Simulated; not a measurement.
B₂C:
```yaml
crystal:
  lattice:
    - [3.93299, 0.00000, 0.00000]
    - [0.00000, 3.93299, 0.00000]
    - [0.00000, 0.00000, 28.00000]
  atoms:
    - { symbol: C, position: [0.00000, 0.00000, 0.50000] }
    - { symbol: C, position: [0.50000, 0.50000, 0.50000] }
    - { symbol: B, position: [0.15459, 0.65459, 0.51913] }
    - { symbol: B, position: [0.84541, 0.34541, 0.51913] }
    - { symbol: B, position: [0.65459, 0.84541, 0.48087] }
    - { symbol: B, position: [0.34541, 0.15459, 0.48087] }
```
The layer is periodic in x and y and isolated along z.

Relaxed with PBE.

### Question
All from PBE in a plane-wave PAW code, unless another level is named. Give the hole effective mass, in the valley on the Γ–X line, 91 % of the way from Γ, with X at (0, 0.5, 0), along y.

### Answer
0.86 along x, 0.33 along y (mₑ).

### Question
Predict the ionisation potential (Kohn–Sham).

### Answer
4.99 eV.

### Question
Next, the electron affinity (Kohn–Sham)?

### Answer
3.57 eV.

### Question
And the electron effective mass, in the valley at Γ?

### Answer
0.94 mₑ.

Space group P-42_1m (buckled pentagonal (penta-graphene)-type). The layer was typed in or built on a layer type; whether it exists free-standing was not checked. The PBE relaxation kept the symmetry of its start; its stability against distortions is not shown here.

Potentials: the later of the program's two PAW sets.

Edges and masses are those of Kohn–Sham bands, whose gap is no quasiparticle gap.
